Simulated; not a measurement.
Al₂Au:
Space group Fm-3m (No. 225); a = 6.003 Å, b = 6.003 Å, c = 6.003 Å, α = 90.00°, β = 90.00°, γ = 90.00°

```
atom  site  symmetry       x       y       z
----  ----  --------  ------  ------  ------
Au      4a      m-3m  0.0000  0.0000  0.0000
Al      8c      -43m  0.2500  0.2500  0.2500
```
(The calculation used a cell of 3 atoms; values per cell refer to that cell.)

Relaxed with PBEsol.

Problem. Decompose the optical modes at the zone centre into irreducible representations, and say which are infrared and Raman allowed.

Solution. Point group m-3m: Γ_opt = T1u + T2g. Infrared: T1u. Raman: T2g.

Problem. Assign frequencies (DFPT, plane-wave PAW PBEsol).

Solution. T1u 229, T2g 263 cm⁻¹.

Symmetry was held in the PBEsol relaxation; of distortions, only those at the zone centre were tested. As this level gives no gap, phonon frequencies hold no LO–TO term and depend on the k-mesh and smearing (Fermi–Dirac, 0.1 eV here). Spin–orbit coupling is left out wherever it is not named.

Potentials: the later of the program's two PAW sets.
